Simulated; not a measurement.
Unnamed-code input:

Unnamed-code input:
```yaml
crystal:
  lattice:
    - [1.8871243338, 1.0895317421, 6.2724673964]
    - [-1.8871243338, 1.0895317421, 6.2724673964]
    - [0.0, -2.1790634842, 6.2724673964]
  atoms:
    - { symbol: Y, position: [0.7412715534, 0.7412715534, 0.7412715534] }
    - { symbol: Y, position: [0.2587284466, 0.2587284466, 0.2587284466] }
    - { symbol: O, position: [0.6215293059, 0.6215293059, 0.6215293059] }
    - { symbol: O, position: [0.3784706941, 0.3784706941, 0.3784706941] }
    - { symbol: F, position: [0.1301410012, 0.1301410012, 0.1301410012] }
    - { symbol: F, position: [0.8698589988, 0.8698589988, 0.8698589988] }
kpoints:
  mp_grid: { grid: [9, 9, 9] }
basis: { xc_grid: 2 }
hamiltonian:
  xc: pbesol
  pseudopotentials: { kind: paw }
scf:
  occupations: { method: gaussian, width: 0.01 }
relax:
  f_tol: 0.002
  max_steps: 60
  cell: { stress_tol: 0.015 }
output: { eigenvalues: true }
```

Output (shortened):

```
Relaxation: its limit of steps is 60 (relax.max_steps)
basis.fft_grid_basis auto: the FFT boxes are laid along the combinations [[1, 0, -1], [0, 1, -1], [0, 0, 1]] of the cell's own vectors, 3.774, 3.774 and 6.640 …
Pseudopotentials: kind: paw
Pseudopotential: Y, paw, valence charge 11
Pseudopotential: O, paw, valence charge 6
Pseudopotential: F, paw, valence charge 7
Functional definition: PBEsol
Crystal: 6 atoms, lattice volume = 77.380 Å³
Basis set: ecut = 420 eV, 1497 PW (Γ), FFT grids on a1−a3, a2−a3, a3, exchange–correlation on 54×54×90 points (8 copies of the dense FFT grid, shifted against one another)
Bands: 30, of which v1, the nominal top of the filled ones, is band 24 counted from 1 (23 counted from 0)
Symmetry: 12 space group operations
Space group: R-3m (ITA 166), of the structure as read, at distance tolerance 4.3e-5 Å
k-points: 85 of 729
PAW frozen core: Y, regenerated for the run's functional, and the local potential with it
PAW frozen core: O, regenerated for the run's functional, and the local potential with it
PAW frozen core: F, regenerated for the run's functional, and the local potential with it
Initial wavefunctions: pseudopotential atomic-orbital guess
Eigensolver: davidson
Functional: x = pbesol(κ = 0.804, μ = 0.12345679012345678), c = pbesol(β = 0.046)
all-band conjugate gradients solve this SCF's bands
SCF 1 converged in 7 iterations: F = -10325.661659 eV  dr2 = 3.36e-8
relax step   1: F+E_penalty+E_count = -10325.66165857 eV  Δ(F+E_penalty+E_count) = +0.000e0 eV  max|allowed force component| = 2.640e-3 eV/Å  Δτ_max = 0.0000 Å  P =  0.000 GPa  Ω = 77.380 Å³  (7 SCF iters, dr2 threshold 1.00e-7 eV, accepted)
density extrapolation: transplant  |δρ|_rms = 5.680e-2 e/Å³  SAD shift = 4.641e-4 e/Å³
Crystal: 6 atoms, lattice volume = 77.382 Å³
Initial density: handed on by an earlier stage of this run
Initial wavefunctions: those handed on with the density
SCF 2 converged in 5 iterations: F = -10325.661653 eV  dr2 = 4.26e-10
relax step   2: F+E_penalty+E_count = -10325.66165347 eV  Δ(F+E_penalty+E_count) = +5.106e-6 eV  max|allowed force component| = 2.838e-3 eV/Å  Δτ_max = 0.0002 Å  P = +0.001 GPa  Ω = 77.382 Å³  energy of the carried Pulay correction = -5.218e-6 eV  (5 SCF …
density extrapolation: transplant  |δρ|_rms = 5.680e-2 e/Å³  SAD shift = 2.019e-4 e/Å³
Crystal: 6 atoms, lattice volume = 77.381 Å³
SCF 3 converged in 4 iterations: F = -10325.661655 eV  dr2 = 2.75e-10
relax step   3: F+E_penalty+E_count = -10325.66165505 eV  Δ(F+E_penalty+E_count) = -1.580e-6 eV  max|allowed force component| = 3.085e-4 eV/Å  Δτ_max = 0.0001 Å  P = +0.000 GPa  Ω = 77.381 Å³  energy of the carried Pulay correction = -4.058e-6 eV  (4 SCF …
Crystal: 6 atoms, lattice volume = 77.381 Å³
Initial wavefunctions: pseudopotential atomic-orbital guess (no wavefunctions were taken with the density)
SCF 4 converged in 6 iterations: F = -10325.661638 eV  dr2 = 4.00e-12
relax step   4: F+E_penalty+E_count = -10325.66163819 eV  Δ(F+E_penalty+E_count) = +1.686e-5 eV  max|allowed force component| = 3.087e-4 eV/Å  Δτ_max = 0.0000 Å  P = +0.000 GPa  Ω = 77.381 Å³  stress off target by 2.69e-3 GPa  SCF on the basis re-selected at …
SCF converged after 6 iterations
Free energy (F): -10325.661638 eV
Harris-Foulkes:  -10325.661638 eV  (|F-HF|=7.28e-12)
Internal energy: -10325.661638 eV  (E = F + TS)
E sigma→0 (E₀):  -10325.661638 eV
Fermi energy:    10.799143 eV
--- Per-component energies (eV) ---
  E_band       = -200.682732
  E_kinetic    = 1378.637766
  E_local      = -2704.655517  (includes V_loc(G=0)·N_el)
  E_nonlocal   = 346.262620
  E_hartree    = 942.393744
  E_xc         = -651.727659
  E_vxc        = -793.256882  (∫ρ·V_xc dr)
  E_paw        = -6239.074358  (= ΣΔE_a)
  E_vpaw       = -312.467145  (= ΣTr[D̂ρ^β])
  E_aug_tail   = 0.008989  (compensation charges beyond the density's cutoff)
  E_ewald      = -3397.960231
  E_core_change = 0.453007  (= ΣΔE_core)
  E_smearing   =  0.000000  (= −TS)
  E_closure    = 0.000000  (closes the sum)
  Σ components = -10325.661638   (vs F -10325.661638, Δ=0.00e0)
--- Forces (eV/Å), atoms counted from 1 ---
  atom   1  Y      0.00000000     0.00000000     0.00005152
  atom   2  Y      0.00000000     0.00000000    -0.00005152
  atom   3  O      0.00000000     0.00000000    -0.00016917
  atom   4  O      0.00000000     0.00000000     0.00016917
  atom   5  F      0.00000000     0.00000000    -0.00030873
  atom   6  F      0.00000000     0.00000000     0.00030873
  max |Σ_I F_I| component: 1.45e-19 eV/Å
--- Stress (GPa, compression-positive) ---
       -0.001013       0.000000       0.000000
        0.000000      -0.001013       0.000000
        0.000000       0.000000       0.002690
  P = ⅓ Tr σ = 0.0002 GPa (0.002 kbar)
  The stress holds the Pulay correction. Without it, at fixed plane waves, as pw.x and ABINIT print it: P = -0.6378 GPa
  The stress includes an estimate of the error left by incomplete SCF convergence (largest component -0.0001 GPa).
--- Band table (eV; the first three rows and the last of 85) ---
  k-point 0: bands = ["-31.1575", "-31.0889", "-14.2963", "-13.2932", "-11.4363", "-11.1365", "-11.1365", "-11.0402", "-11.0371", "-11.0371", "-6.8896", "-6.6179", "3.7268", "3.8498", "3.8498", "4.7195", "4.7195", "4.8768", "6.5562", "6.7862", "6.7862", …
  k-point 1: bands = ["-31.1509", "-31.0862", "-14.2802", "-13.3572", "-11.6234", "-11.1793", "-11.1493", "-11.0525", "-11.0506", "-10.8841", "-6.8042", "-6.5733", "3.7214", "3.8766", "3.9534", "4.7432", "4.8077", "4.8124", "6.6095", "6.7467", "6.8130", …
  k-point 2: bands = ["-31.1336", "-31.0802", "-14.2387", "-13.5191", "-11.8688", "-11.3272", "-11.1812", "-11.0848", "-11.0495", "-10.7204", "-6.5920", "-6.4504", "3.7514", "3.9415", "4.0322", "4.6998", "4.9475", "5.0436", "6.2986", "6.6646", "6.9342", …
  k-point 84: bands = ["-31.1386", "-31.0988", "-14.2568", "-13.3499", "-11.8490", "-11.1893", "-11.1363", "-11.0641", "-11.0393", "-10.6287", "-6.8244", "-6.6588", "3.9011", "4.0028", "4.0664", "4.6871", "4.8230", "4.8960", "6.3164", "6.6013", "6.7728", …
  band table: 30 of 30 bands, residual norms ≤ 1.0e-3 eV
--- Relaxed structure (3 steps of the walk, 3 accepted, 1 SCFs on fresh bases) ---
  F+E_penalty+E_count = -10325.66163819 eV   max|allowed force component| = 3.087e-4 eV/Å   (the final SCF, on the basis selected at the relaxed cell)
to start a new deck from the relaxed geometry:
  cell:  # Å, volume = 77.3813 Å³
    - [1.8870845913283325, 1.089508796787008, 6.272814268319571]
    - [-1.8870845913283325, 1.089508796787008, 6.272814268319571]
    - [0.0, -2.179017593574016, 6.272814268319571]
  atoms:
    - { symbol: Y, position: [0.7412659555466762, 0.7412659555466762, 0.7412659555466762] }
    - { symbol: Y, position: [0.2587340444533238, 0.2587340444533238, 0.2587340444533238] }
    - { symbol: O, position: [0.6215305008030007, 0.6215305008030007, 0.6215305008030007] }
    - { symbol: O, position: [0.3784694991969993, 0.3784694991969993, 0.3784694991969993] }
    - { symbol: F, position: [0.13014722704048623, 0.13014722704048623, 0.13014722704048623] }
    - { symbol: F, position: [0.8698527729595135, 0.8698527729595135, 0.8698527729595135] }
```

Cost: roughly 40 core-seconds on shared cores.

The first step of the workflow began from a Materials Project structure, measured or hypothetical; the Crystallography Open Database files this formula in space group No. 166, but the cells were not matched. Its standing as an ambient phase is unchecked. The PBEsol relaxation kept the symmetry of its start; its stability against distortions is not shown here. The run is not spin-polarised. Spin–orbit coupling is left out wherever it is not named.

Potentials: the later of the program's two PAW sets.

The unnamed code is a plane-wave DFT program.
